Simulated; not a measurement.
HfSiO4 in space group I4_1/amd (No. 141; Hf on 4a, Si on 4b, O on 16h) at seven volumes, plane-wave PAW PBE, shape and atoms relaxed at each. One row is withheld.

```csv
V (Å³/atom),P (GPa),gap on the k-mesh (eV)
10.075,24.88,5.82
10.407,15.15,5.65
10.739,6.90,5.49
11.071,-0.01,5.33
11.403,-5.74,5.17
11.735,-10.42,5.01
12.068,?,?
```

Task: Fit the shown pressures and predict the withheld one.

Result: P = (3/2)B₀(x^(7/2) − x^(5/2))[1 + (3/4)(B′ − 4)(x − 1)] with x = (V₀/V)^(2/3). Least squares on the six rows gives V₀ = 11.073 Å³/atom, B₀ = 208 GPa, B′ = 5.00. At V = 12.068, x = 0.9442 and P = -14.44 GPa. The run itself gave -14.11 GPa.

Task: Do the same for the gap.

Result: A parabola in y = ln(V/V₀) gives E_g = 5.33 + (-5.4)y + (-2)y² eV; at y = 0.0860 that is 4.85 eV. The run gave 4.85 eV.

Symmetry was held in the PBE relaxation. No spin polarisation was allowed. Spin–orbit coupling is left out wherever it is not named.

Potentials: the earlier of the program's two PAW sets.
